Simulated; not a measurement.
Two structures of Cu$_{2}$Pt under several functionals

Plane-wave DFT with scalar-relativistic PAW potentials (420 eV, r2SCAN 500 eV). Each structure was relaxed within its symmetry at each level.
A. Fm-3m, 3 atoms in the computed cell, a = 5.806 Å; sites (symmetry × multiplicity) Cu -43m × 8, Pt m-3m × 4
B. Fd-3m, 6 atoms in the computed cell, a = 6.792 Å; sites (symmetry × multiplicity) Cu .-3m × 16, Pt -43m × 8
(cells at PBE)

**Question.** Does the choice of functional change which is lower?

**Answer.**
| level | E(B) − E(A) (meV/atom) | V(A) (Å³/atom) | V(B) (Å³/atom) |
| --- | --- | --- | --- |
| PBE | -317 | 16.31 | 13.05 |
| r2SCAN | -332 | 15.73 | 12.60 |

No: at every level B is lower; the difference varies by 15 meV/atom between levels.

Spin–orbit coupling is left out, which can shift energies with elements as heavy as these.

Run times: 4 timed runs behind this (inputs of 3 to 6 atoms) took 21 s to 1.7 min of wall time each, on one thread of Arm Neoverse V1 (where recorded). Some hosts were shared with other jobs. The program was a development build.
